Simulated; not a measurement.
An input:

Input:
```yaml
crystal:
  lattice:
    - [2.7221307222, 0.0, 0.0]
    - [-1.3610653611, 2.3574343578, 0.0]
    - [0.0, 0.0, 4.29102208]
  atoms:
    - { symbol: Ru, position: [0.3333333333, 0.6666666667, 0.25] }
    - { symbol: Ru, position: [0.6666666667, 0.3333333333, 0.75] }
kpoints:
  mp_grid: { grid: [17, 17, 10] }
basis: { xc_grid: 2 }
hamiltonian:
  xc: pbe
  pseudopotentials: { paw: { folder: ./paw }, kind: paw }
scf:
  occupations: { method: gaussian, width: 0.1 }
relax:
  f_tol: 0.01
  max_steps: 60
  cell: { stress_tol: 0.015 }
output: { eigenvalues: true }
```

Question: How many symmetry operations and irreducible k-points will the run report?

Answer: 24 operations, 198 of 2890 k-points.

Question: With a cutoff of 420 eV, how many plane waves at Γ?

Answer: 537.

It took about 20 core-seconds (a rough figure) on shared server cores.

Space group P6_3/mmc (hcp (Mg type)). The cell was relaxed with PBE under the symmetry of its start. The run is not spin-polarised.

Potentials: the earlier of the program's two PAW sets.

The program is a plane-wave DFT code.
